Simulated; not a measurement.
## Field gradients of Cs₆AlSb₃ from run to run

Cell of run 1: an entry of the Crystallography Open Database (COD), taken as it stands.

Space group P2_1/m (No. 11); a = 10.8446, b = 6.5069, c = 12.7074 Å, β = 100.95°.

```csv
site,Wyckoff,site symmetry,x,y,z
Cs1,2e,m,0.6186,0.2500,0.1741
Cs3,2e,m,0.2549,0.2500,0.2831
Cs5,2e,m,0.9576,0.2500,0.4230
Cs7,2e,m,0.5988,0.2500,0.8657
Cs9,2e,m,0.6316,0.2500,0.5190
Cs11,2e,m,0.9475,0.2500,0.0518
Al,2e,m,0.8244,0.7500,0.2209
Sb15,2e,m,0.6883,0.7500,0.3753
Sb17,2e,m,0.0701,0.7500,0.2679
Sb19,2e,m,0.7126,0.7500,0.0188
```

One atom of each set is listed.

Relaxed positions (PBE, cell held):

Cs1 (0.6195, 0.2500, 0.1748)
Cs3 (0.2549, 0.2500, 0.2831)
Cs5 (0.9575, 0.2500, 0.4223)
Cs7 (0.5978, 0.2500, 0.8653)
Cs9 (0.6311, 0.2500, 0.5186)
Cs11 (0.9470, 0.2500, 0.0521)
Al (0.8248, 0.7500, 0.2209)
Sb15 (0.6885, 0.7500, 0.3764)
Sb17 (0.0720, 0.7500, 0.2683)
Sb19 (0.7124, 0.7500, 0.0173)

All runs are DFT with the program (plane waves and PAW, scalar-relativistic unless spin–orbit coupling is named, Γ-centred meshes, Fermi–Dirac smearing where given) in this cell.

Run 1: PBE, atoms as given; 420 eV, 3×5×3 k-points, smearing 0.02 eV.
Run 2: PBE, atoms relaxed; 420 eV, 3×5×3 k-points, smearing 0.02 eV.
Run 3: r2SCAN, at the relaxed atoms; 500 eV, 3×5×3 k-points, smearing 0.02 eV.

**Question.** What does each run give, and what moves the gradients most?

**Answer.** 

| run | Sb15 V_zz (η) | Sb17 V_zz (η) | Sb19 V_zz (η) |
| --- | --- | --- | --- |
| 1 | 10.62 (0.93) | -13.37 (0.53) | -13.97 (0.81) |
| 2 | 11.36 (0.87) | -13.74 (0.61) | -14.49 (0.89) |
| 3 | 11.98 (0.83) | -14.30 (0.64) | -15.03 (0.91) |

V_zz in 10²¹ V/m²; 3 of the 10 sets of like atoms are followed. Against run 1, the gradient tensors on these sites move by at most 1.02 in run 2 (Sb19), 1.73 in run 3 (Sb19). Taken one at a time, the positions of the atoms (as given or relaxed) move the tensors on these sites by up to 1.02 (largest principal value of the change, on Sb19), the functional (r2SCAN with its higher cutoff) by 0.71 (Sb19).

Without spin–orbit coupling (the program notes it for Sb) the gradients can shift by some per cent, and by up to a factor of two, as the program warns. With these PAW files V_zz is typically within 2 to 3 % of all-electron values, but misses above 10 % occur on Sb.

Cost: 3 timed runs behind this (inputs of 20 atoms) took 1.8 to 3.3 min of wall time each, on one thread of Intel Xeon 6975P-C (Granite Rapids). Launch command: `dft run input.yaml --threads 1 --pin off --max-ram 3072MiB --backend cpu --events-out ev --progress --plain --runs-dir out`. The hosts were shared, and the program was a development build.
